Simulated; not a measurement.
Consider the following.

ZrO₂ (anatase)

```xyz
6
Lattice="-1.9994 1.9994 5.3250 1.9994 -1.9994 5.3250 1.9994 1.9994 -5.3250" Properties=species:S:1:pos:R:3 pbc="T T T"
Zr     0.0000     0.0000     0.0000
Zr     0.0000     1.9994     2.6625
O      0.0000     0.0000     8.5052
O      0.0000     1.9994     0.5177
O      0.0000     1.9994     4.8073
O      0.0000     0.0000     2.1448
```

The volume is varied about the relaxed value V₀ at fixed cell shape. The atoms relax within the cell's symmetry.

Method: PBEsol (plane waves to 420 eV, PAW, scalar-relativistic). k mesh 12×12×12 (Γ-centred), Fermi-Dirac smearing 0.05 eV. E stands for the smeared free energy. Compression counts positive. With the shape held, the modulus is that of even scaling; a crystal free to change shape is softer. This structure of ZrO2 comes from the Materials Project and wasn't matched to a measured cell, so whether it has been observed is unchecked; the measured ambient cells at hand have space group No. 14 or 29 or 137 or 225. ZrO2 is run without spin polarisation. ZrO2 was relaxed with its symmetry unable to fall. ΔE is measured from the relaxed starting cell.

The scan covers V/V₀ from 0.900 to 1.100 in 13 points.

**Question.** What is the fitted pressure derivative B₀′?

**Answer.** 4.3.

**Question.** What bulk modulus at fixed cell shape B₀ follows from a third-order Birch-Murnaghan fit?

**Answer.** 185 GPa.

(A scan under strain: stresses follow from slopes of the energy per volume, elastic moduli from its curvatures.)
